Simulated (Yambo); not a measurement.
Yambo run on ZnO (zinc blende, space group F-43m, No. 216). The wavefunctions are norm-conserving PBEsol (Quantum ESPRESSO, 84 Ry, without SOC) ones on a 6×6×6 mesh (13 occupied bands); a = 3.212 Å, b = 3.212 Å, c = 3.212 Å, α = 60.00°, β = 60.00°, γ = 60.00°.

Yambo input:

```
rim_cut
gw0
dyson
el_el_corr
HF_and_locXC
ppa
em1d
RandQpts= 1000000
RandGvec= 1 Ry
EXXRLvcs= 84 Ry
VXCRLvcs= 336 Ry
Chimod= "HARTREE"
% BndsRnXp
 5 | 48 |
%
NGsBlkXp= 10 Ry
% LongDrXp
 1.0 | 1.0 | 1.0 |
%
PPAPntXp= 27.2114 eV
% GbndRnge
 1 | 48 |
%
GTermKind= "none"
DysSolver= "n"
ExtendOut
% QPkrange
 1 | 1 | 13 | 14 |
%
```

k points by index: 1 = Γ.

The o-*.qp file then holds:

```
#    K-point    Band    Eo [eV]    E [eV]    E-Eo [eV]    Vxc [eV]    Vnlxc [eV]    Sc|Eo [eV]    Sc|E [eV]    dSc/dw|Eo [eV]    Re(Z)    Im(Z)
#
    1    13    0.000000    -0.578350    -0.578350    -24.97259    -30.82562    5.110906    5.274685    -7.704160    0.779347    -0.001269
    1    14    0.667567    1.201219    0.533652    -12.86973    -9.159890    -3.063890    -3.176184    -5.725216    0.826173    -0.001046
```
(The two width columns are left out.) Convergence of these settings isn't established.

Geometry relaxed with PBEsol.

This is not the ordinary phase of the substance.
